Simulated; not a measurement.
GdN:
```
CELL_PARAMETERS angstrom
      0.00000     2.48691     2.48691
      2.48691     0.00000     2.48691
      2.48691     2.48691     0.00000
ATOMIC_POSITIONS crystal
  Gd 0.00000 0.00000 0.00000
  N  0.50000 0.50000 0.50000
```
The run started spin-polarised and ended ferromagnetic.

Relaxed with r²SCAN.

**Question.** Which orbitals make up the states near the Fermi level in r²SCAN (plane waves, PAW)?

**Answer.** Within 0.5 eV of the Fermi level: N 2p 63 %, Gd 5d 29 %. Projections are on Löwdin-orthogonalised atomic valence shells; empty p or d shells of many metals are not among them.

**Question.** Tabulate the density of states.

**Answer.** States/eV per cell of 2 atoms, in 0.25 eV bins, energy from the Fermi level.

| E (eV) | total | Gd 4f | N 2p | Gd 5d |
|---|---|---|---|---|
| -7.85 | 0.00 | 0.00 | 0.00 | 0.00 |
| -7.60 | 0.00 | 0.00 | 0.00 | 0.00 |
| -7.35 | 0.00 | 0.00 | 0.00 | 0.00 |
| -7.10 | 0.00 | 0.00 | 0.00 | 0.00 |
| -6.85 | 0.00 | 0.00 | 0.00 | 0.00 |
| -6.60 | 0.00 | 0.00 | 0.00 | 0.00 |
| -6.35 | 0.00 | 0.00 | 0.00 | 0.00 |
| -6.10 | 0.00 | 0.00 | 0.00 | 0.00 |
| -5.85 | 0.00 | 0.00 | 0.00 | 0.00 |
| -5.60 | 0.00 | 0.00 | 0.00 | 0.00 |
| -5.35 | 0.00 | 0.00 | 0.00 | 0.00 |
| -5.10 | 0.00 | 0.00 | 0.00 | 0.00 |
| -4.85 | 0.00 | 0.00 | 0.00 | 0.00 |
| -4.60 | 0.03 | 0.00 | 0.01 | 0.01 |
| -4.35 | 0.49 | 0.18 | 0.16 | 0.11 |
| -4.10 | 4.44 | 3.48 | 0.60 | 0.23 |
| -3.85 | 20.10 | 19.51 | 0.38 | 0.16 |
| -3.60 | 4.08 | 3.54 | 0.30 | 0.17 |
| -3.35 | 1.30 | 0.29 | 0.60 | 0.29 |
| -3.10 | 1.48 | 0.22 | 0.78 | 0.32 |
| -2.85 | 1.41 | 0.14 | 0.82 | 0.30 |
| -2.60 | 2.11 | 0.10 | 1.33 | 0.56 |
| -2.35 | 2.75 | 0.13 | 1.79 | 0.72 |
| -2.10 | 2.75 | 0.12 | 1.84 | 0.67 |
| -1.85 | 3.40 | 0.13 | 2.31 | 0.78 |
| -1.60 | 3.21 | 0.13 | 2.22 | 0.69 |
| -1.35 | 2.14 | 0.12 | 1.53 | 0.40 |
| -1.10 | 1.20 | 0.09 | 0.87 | 0.20 |
| -0.85 | 0.52 | 0.03 | 0.36 | 0.11 |
| -0.60 | 0.38 | 0.02 | 0.28 | 0.06 |
| -0.35 | 0.13 | 0.01 | 0.10 | 0.02 |
| -0.10 | 0.06 | 0.00 | 0.04 | 0.01 |
| 0.15 | 0.04 | 0.00 | 0.02 | 0.02 |
| 0.40 | 0.06 | 0.00 | 0.02 | 0.04 |
| 0.65 | 0.13 | 0.00 | 0.03 | 0.10 |
| 0.90 | 0.20 | 0.01 | 0.03 | 0.16 |
| 1.15 | 0.26 | 0.01 | 0.04 | 0.20 |
| 1.40 | 0.33 | 0.03 | 0.05 | 0.25 |
| 1.65 | 0.41 | 0.05 | 0.06 | 0.30 |
| 1.90 | 0.51 | 0.08 | 0.06 | 0.35 |
| 2.15 | 0.67 | 0.16 | 0.07 | 0.42 |
| 2.40 | 1.06 | 0.42 | 0.08 | 0.52 |
| 2.65 | 1.35 | 0.70 | 0.09 | 0.52 |
| 2.90 | 1.62 | 1.06 | 0.08 | 0.43 |
| 3.15 | 7.80 | 7.12 | 0.07 | 0.50 |
| 3.40 | 13.98 | 13.21 | 0.12 | 0.56 |
| 3.65 | 2.89 | 2.29 | 0.14 | 0.42 |
| 3.90 | 1.37 | 0.77 | 0.15 | 0.41 |
| 4.15 | 1.17 | 0.45 | 0.14 | 0.52 |
| 4.40 | 1.12 | 0.29 | 0.15 | 0.61 |
| 4.65 | 1.13 | 0.21 | 0.16 | 0.67 |

Space group Fm-3m (rock salt). Symmetry was held in the r²SCAN relaxation. Spin order of the final state: ferromagnetic, chosen from 3 collinear starts compared on coarse meshes (ties went to the first, and starts can fall back to one state), not a proven ground state. Caveat: open 4f shells can settle in a state that is not the lowest. Other orbital occupations within this spin state were not tried. No Hubbard U is applied. A small band overlap can be real or an error of a semilocal functional. Scalar-relativistic: spin–orbit coupling is off unless named, which matters more the heavier the elements.

Potentials: the later of the program's two PAW sets.
